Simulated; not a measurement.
Relaxed-ion elastic tensor of SrTe (rock salt, space group No. 225) in GPa (Voigt order), DFT-LDA with PAW potentials; density 5.14 g/cm³, 34.74 Å³ per atom.

```csv
,1,2,3,4,5,6
1,96.7,10.7,10.7,0.0,0.0,0.0
2,10.7,96.7,10.7,0.0,0.0,0.0
3,10.7,10.7,96.7,0.0,0.0,0.0
4,0.0,0.0,0.0,15.5,0.0,0.0
5,0.0,0.0,0.0,0.0,15.5,0.0
6,0.0,0.0,0.0,0.0,0.0,15.5
```

### Question
Is the crystal mechanically stable?

### Answer
Yes: the smallest eigenvalue of C is 15.5 GPa.

### Question
Work out the Voigt, Reuss and Hill averages.

### Answer
K_V = 39.3, K_R = 39.3, K_H = 39.3; G_V = 26.5, G_R = 20.9, G_H = 23.7 GPa.

### Question
Give Young's modulus, Poisson's ratio, Pugh's ratio and the universal anisotropy index.

### Answer
E = 9KG/(3K + G) = 59.2 GPa; ν = 0.25; K/G = 1.66 (near the Pugh limit of 1.75, no verdict); A_U = 5G_V/G_R + K_V/K_R − 6 = 1.35.

### Question
Estimate the sound speeds and the Debye temperature.

### Answer
v_l = √((K + 4G/3)/ρ) = 3710 m/s, v_t = √(G/ρ) = 2150 m/s, mean 2380 m/s; Θ = (h/k)(3n/4πV)^(1/3) v_m = 217 K.

### Question
Give the Zener ratio and Young's modulus along [100], [110] and [111].

### Answer
A = 2C44/(C11 − C12) = 0.36; 1/E = S11 − 2(S11 − S12 − S44/2)Γ with Γ = 0, 1/4, 1/3 gives 94.5, 48.0, 41.2 GPa.

### Question
Solve the Christoffel equation for the three sound speeds along [100], [110], [111].

### Answer
Eigenvalues of C_ijkl n_j n_l equal ρv². In km/s, slowest first: [100] 1.74, 1.74, 4.34; [110] 1.74, 2.89, 3.67; [111] 2.57, 2.57, 3.42.

Space group Fm-3m (rock salt). The cell was relaxed with LDA under the symmetry of its start; of distortions, only those at the zone centre were tested. Scalar-relativistic: spin–orbit coupling is off unless named, which matters more the heavier the elements.

Potentials: the later of the program's two PAW sets.
